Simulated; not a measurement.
Task: Eu (bcc (W type), Im-3m) is relaxed with the unnamed program at the r²SCAN+D4 level (PAW). What lattice parameters of the conventional cell result?

Result: a = 4.426 Å.

Its a lies over 2 % below tabulated measurements. Another valence state is not the likely cause: the moment of 7.85 μB per atom fits the half-filled 4f shell of divalent europium, plus some polarisation of the conduction electrons.

Symmetry was held in the r²SCAN+D4 relaxation. The final state is ferromagnetic, chosen from 3 collinear starts compared on coarse meshes (ties went to the first, and starts can fall back to one state), not a proven ground state. Textbook magnetic order: helical. The 4f shell is in the valence, and the state reached may lie above the lowest one. Other orbital occupations within this spin state were not tried. No Hubbard U is applied. The pairwise dispersion correction was not fitted to metals. Scalar-relativistic: spin–orbit coupling is off unless named, which matters more the heavier the elements.

Potentials: the later of the program's two PAW sets.
